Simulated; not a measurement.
The calculation used DFT PBE, scalar-relativistic, plane waves, PAW. All cells share a 420 eV cutoff and Γ-centred k meshes spaced about 0.3 Å⁻¹ or finer (0.25 for metals, 2π included). Collinear spin in cells that started with moments and kept them past the coarse steps, no spin elsewhere.

All energies are static (0 K, no zero-point motion). All come from trial cells, and lower structures may exist.

Question: Order these relaxed structures of Li2CrF4 by energy, lowest first, with the energy over the lowest of them.
1.

Space group P-42m (No. 111). a = 4.319 Å, b = 4.319 Å, c = 5.078 Å, α = 90.00°, β = 90.00°, γ = 90.00°
```csv
atom,site,symmetry,x,y,z
Li,2f,222.,0.0000,0.5000,0.5000
Cr,1a,-42m,0.0000,0.0000,0.0000
F,4n,..m,0.7711,0.7711,0.2826
```

2.

Space group I4/mmm (No. 139). a = 3.930 Å, b = 3.930 Å, c = 10.924 Å, α = 90.00°, β = 90.00°, γ = 90.00°
```csv
atom,site,symmetry,x,y,z
Li,4d,-4m2,0.5000,0.0000,0.2500
Cr,2a,4/mmm,0.0000,0.0000,0.0000
F,4e,4mm,0.5000,0.5000,0.2707
F,4c,mmm.,0.5000,0.0000,0.0000
```

3.

Space group R-3m:H (No. 166). a = 5.677 Å, b = 5.677 Å, c = 8.436 Å, α = 90.00°, β = 90.00°, γ = 120.00°
```
atom  site  symmetry       x       y       z
  Li    6c        3m  0.3333  0.6667  0.4680
  Cr    3b       -3m  0.3333  0.6667  0.1667
   F    9e      .2/m  0.1667  0.3333  0.3333
   F    3a       -3m  0.0000  0.0000  0.0000
```

Answer: 2 (0 meV/atom), 1 (97 meV/atom), 3 (153 meV/atom). Forms: 2 I4/mmm, moments up to 3.0 μB; 1 P-42m, moments up to 3.0 μB; 3 R-3m, moments up to 3.3 μB. Counting F atoms around Cr and Li (those within 1.25 times the shortest such distance or 1.15 times the sum of covalent radii; a plus sign parts nearer from farther groups): cell 2 has Li 4, Cr 4; cell 1 has Li 4, Cr 4; cell 3 has Li 1+3, Cr 6.

In such compounds of Cr a zero gap at this level may well be an artefact, since no Hubbard U is applied. Another magnetic order may lie lower. With atoms moved at random, I4/mmm (by 5 meV/atom) fell into a lower structure. Without a clear test, and held by symmetry: P-42m and R-3m. Some types were kept out of the candidates beforehand, so the set may lack a known form.

Cost: 6 of the runs behind this (inputs of 7 atoms; 1 unconverged or failed) lasted 31 s to 3.2 min of wall time each (median 46 s), on one thread of Arm Neoverse V2. Launch command: `dft run input.yaml --threads 1 --pin off --max-ram 2560MiB --backend cpu --events-out ev --progress --plain --runs-dir out`. The hosts were shared, so the times are rough. The program was a development build.
